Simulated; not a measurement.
ZnGeP₂:
```
CELL_PARAMETERS angstrom
     -2.72338     2.72338     5.36529
      2.72338    -2.72338     5.36529
      2.72338     2.72338    -5.36529
ATOMIC_POSITIONS crystal
  Ge 0.50000 0.50000 0.00000
  Ge 0.25000 0.75000 0.50000
  Zn 0.00000 0.00000 0.00000
  Zn 0.75000 0.25000 0.50000
  P  0.37500 0.37919 0.50419
  P  0.62081 0.12500 0.99581
  P  0.87500 0.87081 0.49581
  P  0.12919 0.62500 0.00419
```

Cartesian axes are those of the cell as given.

### Question
Give the proper piezoelectric stress tensor with relaxed ions from the unnamed program at the r²SCAN level (PAW).

### Answer
In C/m², rows x, y, z, Voigt columns; mesh uncertainty up to 0.00.
```
 0.00   0.00   0.00  -0.05   0.00   0.00
 0.00   0.00   0.00   0.00  -0.05   0.00
 0.00   0.00   0.00   0.00   0.00  -0.10
```

The elastic tensor of the same run (GPa):

```
 136  57.4  59.5   0.0   0.0   0.0
57.4   136  59.5   0.0   0.0   0.0
59.5  59.5   135   0.0   0.0   0.0
 0.0   0.0   0.0  71.2   0.0   0.0
 0.0   0.0   0.0   0.0  71.2   0.0
 0.0   0.0   0.0   0.0   0.0  70.0
```

### Question
Convert to strain constants d = e·S.

### Answer
In pC/N:
```
 0.0   0.0   0.0  -0.7   0.0   0.0
 0.0   0.0   0.0   0.0  -0.7   0.0
 0.0   0.0   0.0   0.0   0.0  -1.4
```

Space group I-42d (chalcopyrite). Symmetry was held in the r²SCAN relaxation; of distortions, only those at the zone centre were tested.

Potentials: the later of the program's two PAW sets.
